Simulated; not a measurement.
According to PBE (plane waves, PAW), FeBiO3 in the orthorhombic phase (Amm2; Bi on 2b, Fe on 2a, O on 2b, O on 4d) relaxes to a = 3.665 Å, b = 5.936 Å, c = 6.476 Å. Its formation energy from the elements is -1.18 eV/atom, with no fitted shifts.

It is gapped at this level: 0.96 eV (indirect). The electron mass is 2.6, 3.3, 8.3 mₑ (principal values). The hole mass is 0.69, 3.3, 5.3 mₑ (principal values). The magnetic state found is antiferromagnetic.

The start of the workflow was typed in or built on a structure type; neither database checked (COD, Materials Project) lists it. It is not the phase usual at ambient conditions (space group No. 161). The cell was relaxed with PBE under the symmetry of its start, as lowered by the spin order; whether a distortion lowers the energy is not shown. Magnetic state: antiferromagnetic, chosen from 5 collinear starts compared on coarse meshes (ties went to the first, and starts can fall back to one state), not a proven ground state. No Hubbard U is applied. The references are the lowest solids computed at this level, not always the standard phases (solids in place of the gases). Scalar-relativistic: spin–orbit coupling is off unless named, which matters more the heavier the elements.

Potentials: the later of the program's two PAW sets.
